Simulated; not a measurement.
Input:

Input:
```yaml
crystal:
  lattice:
    - [-1.498206882, 1.498206882, 1.498206882]
    - [1.498206882, -1.498206882, 1.498206882]
    - [1.498206882, 1.498206882, -1.498206882]
  atoms:
    - { symbol: V, position: [0.0, 0.0, 0.0] }
kpoints:
  mp_grid: { grid: [19, 19, 19] }
  band_path:
    path:
      - [[0.0, 0.0, 0.0], [0.5, -0.5, 0.5], [0.0, 0.0, 0.5], [0.0, 0.0, 0.0], [0.25, 0.25, 0.25], [0.5, -0.5, 0.5]]  # Γ-H-N-Γ-P-H
      - [[0.25, 0.25, 0.25], [0.0, 0.0, 0.5]]  # P-N
    npoints: 18
basis: { xc_grid: 2 }
hamiltonian:
  xc: pbe
  pseudopotentials: { kind: paw }
scf:
  n_extra_bands: 8
  convergence: { dr2_threshold: 0.0000000001 }
  occupations: { method: gaussian, width: 0.1 }
checkpoint: { write: metal.run }
output:
  forces: true
  stress: true
  eigenvalues: true
  cutoff_correction: 700 eV
  dos:
    e_range: [-15.0, 12.0]
    de: 0.05
    nscf_kmesh: { grid: [29, 29, 29] }
    projected: { site_lists: { cell: [V] } }
```

Output (shortened):

```
Pseudopotential: V, paw, valence charge 13
Functional definition: PBE
Crystal: 1 atoms, lattice volume = 13.452 Å³
Basis set: ecut = 420 eV, 249 PW (Γ), exchange–correlation on 36×36×36 points (8 copies of the dense FFT grid, shifted against one another)
Bands: 15, of which v1, the nominal top of the filled ones, is band 7 counted from 1 (6 counted from 0)
Symmetry: 48 space group operations
Space group: Im-3m (ITA 229), of the structure as read, at distance tolerance 2.4e-5 Å
k-points: 220 of 6859
SCF iter   1: F=—  HF=-2912.415521 eV  |F-HF|=—  |Δ(HF+E_count)|=         —  Δρ=4.80e-3  dr2=8.23e-4  ethr=1.77e-3  ⟨swp⟩=4.7  Hψ=14950  notcnv=0
preconditioner: auto → none
SCF iter   2: F=—  HF=-2912.415563 eV  |F-HF|=—  |Δ(HF+E_count)|=   4.24e-5  Δρ=2.42e-3  dr2=2.10e-4  ethr=6.33e-6  ⟨swp⟩=1.0  Hψ=5060  notcnv=0  defer=3
SCF iter   3: F=—  HF=-2912.415623 eV  |F-HF|=—  |Δ(HF+E_count)|=   6.01e-5  Δρ=4.04e-4  dr2=1.86e-5  ethr=1.61e-6  ⟨swp⟩=1.0  Hψ=2798  notcnv=0  defer=3
SCF iter   4: F=—  HF=-2912.415616 eV  |F-HF|=—  |Δ(HF+E_count)|=   6.70e-6  Δρ=4.81e-5  dr2=1.03e-7  ethr=1.43e-7  ⟨swp⟩=2.5  Hψ=3956  notcnv=0  defer=3
SCF iter   5: F=—  HF=-2912.415611 eV  |F-HF|=—  |Δ(HF+E_count)|=   5.91e-6  Δρ=3.06e-5  dr2=8.87e-8  ethr=7.96e-10  ⟨swp⟩=2.0  Hψ=4234  notcnv=0  defer=3
SCF iter   6: F=—  HF=-2912.415610 eV  |F-HF|=—  |Δ(HF+E_count)|=   2.18e-8  Δρ=1.19e-5  dr2=1.37e-8  ethr=6.83e-10  ⟨swp⟩=1.2  Hψ=2866  notcnv=0  defer=3
SCF iter   7: F=—  HF=-2912.415610 eV  |F-HF|=—  |Δ(HF+E_count)|=   3.99e-9  Δρ=2.02e-6  dr2=3.92e-10  ethr=1.06e-10  ⟨swp⟩=2.2  Hψ=3606  notcnv=0  defer=3
SCF iter   8: F=-2912.415610 eV  HF=-2912.415610 eV  |F-HF|=4.09e-12  |Δ(HF+E_count)|=  1.16e-10  Δρ=1.80e-7  dr2=3.12e-12  ethr=1.00e-12  ⟨swp⟩=6.1  Hψ=10613  notcnv=0
SCF 1 converged in 8 iterations: F = -2912.415610 eV  dr2 = 3.12e-12
NSCF: frozen V_eff on 110 k-points
NSCF: frozen V_eff on 680 k-points
SCF converged after 8 iterations
Free energy (F): -2912.415610 eV
Harris-Foulkes:  -2912.415610 eV  (|F-HF|=4.09e-12)
Internal energy: -2912.406968 eV  (E = F + TS)
E sigma→0 (E₀):  -2912.411289 eV
Entropy (-TS):   -0.008643 eV (-8.643 meV/atom)
Estimated correction to a cutoff of 700 eV: -0.002684 eV
Fermi energy:    16.556002 eV
--- Per-component energies (eV) ---
  E_band       = -144.042900
  E_kinetic    = 336.496934
  E_local      = -892.788856  (includes V_loc(G=0)·N_el)
  E_nonlocal   = -45.602301
  E_hartree    = 410.552329
  E_xc         = -130.540724
  E_vxc        = -165.501952  (∫ρ·V_xc dr)
  E_paw        = -1112.721272  (= ΣΔE_a)
  E_vpaw       = -197.751564  (= ΣTr[D̂ρ^β])
  E_aug_tail   = 0.000253  (compensation charges beyond the density's cutoff)
  E_ewald      = -1477.803331
  E_smearing   = -0.008643  (= −TS)
  E_closure    =  0.000000  (closes the sum)
  Σ components = -2912.415610   (vs F -2912.415610, Δ=0.00e0)
  [band-id]    e_kinetic+e_local+e_nonlocal+2·e_hartree+e_vxc+e_vpaw+e_augmentation_tail = -144.042828   (vs E_band -144.042900, Δ=7.24e-5)
--- Forces (eV/Å), atoms counted from 1 ---
  atom   1  V      0.00000000     0.00000000     0.00000000
  max |Σ_I F_I| component: 0.0 eV/Å
--- Stress (GPa, compression-positive) ---
       -0.008175       0.000000       0.000000
        0.000000      -0.008175       0.000000
        0.000000       0.000000      -0.008175
  P = ⅓ Tr σ = -0.0082 GPa (-0.082 kbar)
--- Band table (eV; the first three rows and the last of 220) ---
  k-point 0: bands = ["-47.1336", "-20.4294", "-20.4294", "-20.4294", "9.9603", "16.9718", "16.9718", "16.9718", "18.9899", "18.9899", "37.1044", "37.1044", "37.1044", "43.8810", "43.8810"]
  k-point 1: bands = ["-47.1283", "-20.4551", "-20.4372", "-20.4295", "10.0726", "16.9237", "16.9622", "17.0522", "18.9335", "18.9931", "36.8905", "37.0857", "37.1968", "43.5185", "44.1264"]
  k-point 2: bands = ["-47.1130", "-20.5290", "-20.4598", "-20.4301", "10.4012", "16.7870", "16.9194", "17.2889", "18.7991", "19.0042", "36.2588", "36.9518", "37.4560", "42.9220", "44.5478"]
  k-point 219: bands = ["-46.7994", "-21.0487", "-21.0438", "-21.0438", "13.5847", "13.5870", "20.2068", "20.2068", "20.2710", "26.5252", "26.9240", "26.9240", "33.4344", "33.5807", "38.6182"]
```

Cost: very roughly 11 core-seconds on shared cores.

The PBE relaxation kept the symmetry of its start. No spin polarisation was allowed.

Potentials: the later of the program's two PAW sets.

The program is a plane-wave DFT code.
